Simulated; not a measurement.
BaHI:
```cif
data_H2Ba2I2
_chemical_formula_sum 'Ba2 H2 I2'
_space_group_name_H-M_alt 'P4/nmm :1'
_space_group_IT_number 129
_space_group_name_Hall 'P 4ab 2ab -1ab'
_cell_length_a 4.74042
_cell_length_b 4.74042
_cell_length_c 7.81913
_cell_angle_alpha 90.000
_cell_angle_beta 90.000
_cell_angle_gamma 90.000
loop_
_space_group_symop_operation_xyz
  'x, y, z'
  '-y+1/2, x+1/2, z'
  '-x, -y, z'
  'y+1/2, -x+1/2, z'
  'x+1/2, -y+1/2, -z'
  '-y, -x, -z'
  '-x+1/2, y+1/2, -z'
  'y, x, -z'
  '-x+1/2, -y+1/2, -z'
  'y, -x, -z'
  'x+1/2, y+1/2, -z'
  '-y, x, -z'
  '-x, y, z'
  'y+1/2, x+1/2, z'
  'x, -y, z'
  '-y+1/2, -x+1/2, z'
loop_
_atom_site_label
_atom_site_type_symbol
_atom_site_symmetry_multiplicity
_atom_site_Wyckoff_symbol
_atom_site_fract_x
_atom_site_fract_y
_atom_site_fract_z
_atom_site_occupancy
Ba1 Ba 2 c 0.00000 0.50000 0.17200 1
H1 H 2 a 0.00000 0.00000 0.00000 1
I1 I 2 c 0.50000 0.00000 0.33955 1
```

Relaxed at zero pressure with r²SCAN in a plane-wave PAW code.

Question: The volume is lowered by 9 % and shape and atoms relax at that volume. What pressure results, and how do the axes share the change?

Answer: 3.1 GPa; a -2.2 %, b -2.2 %, c -4.9 %; the energy rises by 23 meV/atom.

Question: The gap sampled on the k-mesh is 3.19 eV before. And after?

Answer: 2.93 eV.

Question: Give the new structure.

Answer: 
Space group P4/nmm, origin choice 1 (No. 129); a = 4.636 Å, b = 4.636 Å, c = 7.439 Å, α = 90.00°, β = 90.00°, γ = 90.00°

```json
[
 {"atom": "Ba", "site": "2c", "symmetry": "4mm", "x": "0.0000", "y": "0.5000", "z": "0.1728"},
 {"atom": "H", "site": "2a", "symmetry": "-4m2", "x": "0.0000", "y": "0.0000", "z": "0.0000"},
 {"atom": "I", "site": "2c", "symmetry": "4mm", "x": "0.5000", "y": "0.0000", "z": "0.3417"}
]
```

The phase is kept; no other phase was compared at this pressure.

The workflow started from a Materials Project entry (that database holds measured and hypothetical structures alike); the Crystallography Open Database files this formula in space group No. 129, but the cells were not matched. Its standing as an ambient phase is unchecked. The r²SCAN relaxation kept the symmetry of its start; of distortions, only those at the zone centre were tested. Scalar-relativistic: spin–orbit coupling is off unless named, which matters more the heavier the elements.

Potentials: the later of the program's two PAW sets.
